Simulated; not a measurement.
V2O3:
```cif
data_O18V12
_chemical_formula_sum 'V12 O18'
_space_group_name_H-M_alt 'R-3c :H'
_space_group_IT_number 167
_space_group_name_Hall '-R 3 2"c'
_cell_length_a 4.77462
_cell_length_b 4.77462
_cell_length_c 14.23027
_cell_angle_alpha 90.000
_cell_angle_beta 90.000
_cell_angle_gamma 120.000
loop_
_atom_site_label
_atom_site_type_symbol
_atom_site_symmetry_multiplicity
_atom_site_Wyckoff_symbol
_atom_site_fract_x
_atom_site_fract_y
_atom_site_fract_z
_atom_site_occupancy
V1 V 12 c 0.00000 0.00000 0.16027 1
O1 O 18 e 0.32567 0.32567 0.25000 1
```
(The calculation used a cell of 10 atoms; values per cell refer to that cell.)
The run is spin-polarised.

Relaxed at zero pressure with PBEsol in a plane-wave PAW code.

**Question.** The volume is raised by 3 % and shape and atoms relax at that volume. What pressure results, and how do the axes share the change?

**Answer.** -7.0 GPa; a 1.2 %, b 1.2 %, c 0.7 %; the energy rises by 6 meV/atom.

**Question.** Give the new structure.

**Answer.** 
Space group R-3c, hexagonal axes (No. 167); a = 4.8300 Å, b = 4.8300 Å, c = 14.3229 Å, α = 90.00°, β = 90.00°, γ = 120.00°

```tsv
atom	site	symmetry	x	y	z
V	12c	3.	0.0000	0.0000	0.1600
O	18e	.2	0.3239	0.3239	0.7500
```

The phase is kept; no other phase was compared at this pressure.

Symmetry was held in the PBEsol relaxation. Magnetic state: ferromagnetic, chosen from 5 collinear starts compared on coarse meshes (ties went to the first, and starts can fall back to one state), not a proven ground state. No Hubbard U is applied.

Potentials: the later of the program's two PAW sets.
